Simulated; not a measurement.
Is this TaAl stable against decomposition?

Theory: DFT PBE, scalar-relativistic, plane waves, PAW. Settings: cutoff 420 eV, Γ-centred meshes spaced at most about 0.3 Å⁻¹, and about 0.25 Å⁻¹ or finer for metals (2π included), Gaussian smearing. No spin polarisation.

Energies over the elements count from the elements' standard structures at the same level, with no fitted energy shifts.

Temperature and zero-point effects are left out. Spin–orbit coupling, which can matter for Ta, is left out.

The competitors are the elements and 3 reference phases of this chemical system (from databases or known types: Ta2Al, Ta5Al3, TaAl3), relaxed at the same level; other known phases may be missing.

The candidate was reached from: ScSe type (Fm-3m).

```yaml
crystal:
  lattice:
    - [0.00000, 2.64190, 2.64190]
    - [2.64190, 0.00000, 2.64190]
    - [2.64190, 2.64190, 0.00000]
  atoms:
    - { symbol: Ta, position: [0.00000, 0.00000, 0.00000] }
    - { symbol: Al, position: [0.50000, 0.50000, 0.50000] }
```

Q: Into what would it decompose?

A: Its formation energy is 0.495 eV/atom. The lowest competing mixture at this composition is this:

| phase | space group | source | share of atoms | ΔE_f (eV/atom) |
| --- | --- | --- | --- | --- |
| TaAl3 | I4/mmm (No. 139) | COD | 0.4000 | -0.314 |
| Ta2Al | P4_2/mnm (No. 136) | Materials Project | 0.6000 | -0.249 |

The mixture lies at -0.275 eV/atom, and the candidate lies 0.77 eV/atom above it. The candidate matches no cell in the subsets of the Crystallography Open Database and the Materials Project at hand. The margin is far too high for a likely synthesis. It has the rock salt type.
